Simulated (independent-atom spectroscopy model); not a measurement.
Calculated: angle-resolved photoelectron peak ratio of a uniform film on a substrate, with effective attenuation lengths from TPP-2M inelastic mean free paths (nominal band gaps) corrected for elastic scattering by the single-scattering albedo, Dirac-Hartree-Slater cross sections, magic-angle geometry in the dipole approximation. Angles are from the surface normal. Film TiO₂ (4.14 g/cm³) on Si (2.33 g/cm³), photon energy 5414.7 eV, peaks Ti 1s (film) and Si 1s (substrate).

Attenuation lengths: 0.932 nm for the film peak in the film, 5.50 nm for the substrate peak in the film and 6.42 nm in the substrate.

Question: The model is R = R∞·[1 − exp(−d/(L_f cos θ))]/exp(−d/(L_s cos θ)), with L_f and L_s the lengths of the film and substrate peaks in the film, and R∞ = 0.4283 the ratio of the two bulk signals. How thick is the film?

| emission angle (°) | film/substrate ratio |
| --- | --- |
| 0 | 3.80 |
| 10 | 3.93 |
| 20 | 4.37 |
| 30 | 5.32 |
| 40 | 7.39 |
| 45 | 9.38 |
| 50 | 12.8 |
| 55 | 19.2 |

Answer: d = 12 nm. At normal emission 1 − exp(−d/L_f) = 1.00 and exp(−d/L_s) = 0.113, which gives R ≈ 3.80.
